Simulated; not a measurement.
# Is this Cu2Ni3 stable against decomposition?

These are results of DFT PBE, scalar-relativistic, plane waves, PAW, not measurements. Settings: cutoff 420 eV, Γ-centred meshes spaced at most about 0.3 Å⁻¹, and about 0.25 Å⁻¹ or finer for metals (2π included), Gaussian smearing. Spin is collinear.

The zero of energy is the elements' standard structures at the same level; no fitted shifts are applied.

These are static total energies at zero pressure. For metals, differences of a few meV/atom aren't resolved. The magnetic state reached may not be the lowest.

The competitors are the elements and 3 reference phases of this chemical system (from databases or known types: Cu3Ni, CuNi, CuNi3), relaxed at the same level; other known phases may be missing.


```
Cu Ni
1.0
    -1.25822    1.25822    8.90551
     1.25822   -1.25822    8.90551
     1.25822    1.25822   -8.90551
Cu Ni
2 3
Direct
  0.80215 0.80215 0.00000
  0.19785 0.19785 0.00000
  0.00000 0.00000 0.00000
  0.40379 0.40379 0.00000
  0.59621 0.59621 0.00000
```

Problem. Is it stable, and against what?

Solution. Not stable. Its formation energy is 0.012 eV/atom. The lowest competing mixture at this composition is this:

```
phase  space group   source  share of atoms  ΔE_f (eV/atom)
   Cu            -  element          0.4000         -0.0001
   Ni            -  element          0.6000         -0.0004
```

The lowest database cells of Cu (-0.0001) and Ni (-0.0004) lie slightly below the reference, hence the non-zero entries.

The mixture lies at 0.000 eV/atom, and the candidate lies 12 meV/atom above it (13 meV/atom from unrounded values). The candidate matches no cell in the subsets of the Crystallography Open Database and the Materials Project at hand. That margin is within the range where metastable phases are often made. Whether it is a true minimum wasn't tested by phonons. It carries parallel moments up to 0.6 μB.
